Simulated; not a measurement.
A distorted cell of VN (rock salt):

```yaml
crystal:
  lattice:
    - [0.00000, 2.05840, 2.05840]
    - [2.05840, 0.00000, 2.05840]
    - [2.05840, 2.05840, 0.00000]
  atoms:
    - { symbol: N, position: [0.00000, 0.00000, 0.00000] }
    - { symbol: V, position: [0.50000, 0.50000, 0.41549] }
```

All values below come from PBE (plane waves to 420 eV, PAW, scalar-relativistic). k mesh 16×16×16 (Γ-centred), Fermi-Dirac smearing 0.05 eV. E stands for the smeared free energy. Compression counts positive. With partly filled bands, energies and forces of such displacements shift with the k mesh and the smearing. VN is run without spin polarisation. VN was relaxed with its symmetry unable to fall.

Problem. What forces act on the atoms (eV/Å, Cartesian)?

Solution. 
```json
[
 {"atom": "N1", "Fx": "-1.316", "Fy": "-1.316", "Fz": "0.000"},
 {"atom": "V2", "Fx": "1.316", "Fy": "1.316", "Fz": "0.000"}
]
```

Problem. Give the stress tensor in GPa and the pressure.

Solution. 
```
   14.8     -3.1      0.0
   -3.1     14.8      0.0
    0.0      0.0      0.2
```
The pressure, a third of the trace, is 10.0 GPa.

Problem. In it atom 2 sits (-0.174, -0.174, 0.000) Å away from its relaxed site. What is its energy relative to the relaxed cell?

Solution. 202 meV/cell.

(A displaced cell: forces are minus the slopes of the energy, force constants its curvatures, and phonons follow from these.)
